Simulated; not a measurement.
**Ga3BSb2 and its competing phases**

Method: DFT PBE, scalar-relativistic, plane waves, PAW. All cells share a 420 eV cutoff and Γ-centred k meshes spaced at most about 0.3 Å⁻¹ (about 0.25 or finer for metals, 2π included). No spin polarisation.

The zero of energy is the elements' standard structures at the same level; no fitted shifts are applied.

Temperature and zero-point effects are left out. These runs have no spin–orbit coupling, which can matter for Sb.

The competitors are the elements and 3 reference phases of this chemical system (from databases or known types: Ga3Sb, GaSb, GaSb3), relaxed at the same level; other known phases may be missing.

The candidate was reached from: Sc2AlCo3 type (R-3m).

```cif
data_structure
_symmetry_space_group_name_H-M 'R-3m:H'
_symmetry_Int_Tables_number 166
_cell_length_a 6.2301
_cell_length_b 6.2301
_cell_length_c 10.9313
_cell_angle_alpha 90.000
_cell_angle_beta 90.000
_cell_angle_gamma 120.000
_cell_volume 367.44
loop_
_atom_site_label
_atom_site_type_symbol
_atom_site_symmetry_multiplicity
_atom_site_Wyckoff_symbol
_atom_site_fract_x
_atom_site_fract_y
_atom_site_fract_z
_atom_site_occupancy
Ga1 Ga 9 d 0.83333 0.16667 0.16667 1
B1 B 3 a 0.00000 0.00000 0.00000 1
Sb1 Sb 6 c 0.33333 0.66667 0.30049 1
```

The lowest competing mixture at this composition:

```json
{"phase": "Ga", "space group": "-", "source": "element", "share of atoms": "0.1667", "ΔE_f (eV/atom)": "-0.0013"}
{"phase": "B", "space group": "-", "source": "element", "share of atoms": "0.1667", "ΔE_f (eV/atom)": "0.000"}
{"phase": "GaSb", "space group": "F-43m (No. 216)", "source": "Materials Project", "share of atoms": "0.6667", "ΔE_f (eV/atom)": "-0.166"}
```

The lowest database cell of Ga (-0.0013) lies slightly below the reference, hence the non-zero entry.

Question: What are the hull's energy here, the candidate's formation energy and its margin?

Answer: The hull lies at -0.111 eV/atom, the weighted sum of the last column. The candidate has 0.590 eV/atom, which is 0.70 eV/atom above it. The candidate matches no cell in the subsets of the Crystallography Open Database and the Materials Project at hand. The margin is far too high for a likely synthesis. It holds Sb–Sb pairs (shortest 2.93 Å).
